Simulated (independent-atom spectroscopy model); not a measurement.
Model calculation of the angle-resolved photoelectron peak ratio of a uniform film on a substrate, with effective attenuation lengths from TPP-2M inelastic mean free paths (nominal band gaps) corrected for elastic scattering by the single-scattering albedo, Dirac-Hartree-Slater cross sections, magic-angle geometry in the dipole approximation. Angles are from the surface normal. Film Fe (7.29 g/cm³) on Al₂O₃ (3.95 g/cm³), photon energy 1486.7 eV, peaks Fe 2p3/2 (film) and O 1s (substrate).

Attenuation lengths: 1.09 nm for the film peak in the film, 1.29 nm for the substrate peak in the film and 2.06 nm in the substrate.

Task: The model is R = R∞·[1 − exp(−d/(L_f cos θ))]/exp(−d/(L_s cos θ)), with L_f and L_s the lengths of the film and substrate peaks in the film, and R∞ = 2.134 the ratio of the two bulk signals. How thick is the film?

| emission angle (°) | film/substrate ratio |
| --- | --- |
| 0 | 1.36 |
| 10 | 1.38 |
| 20 | 1.46 |
| 30 | 1.62 |
| 40 | 1.89 |
| 45 | 2.09 |
| 50 | 2.37 |
| 55 | 2.77 |

Result: d = 0.57 nm. At normal emission 1 − exp(−d/L_f) = 0.409 and exp(−d/L_s) = 0.642, which gives R ≈ 1.36.
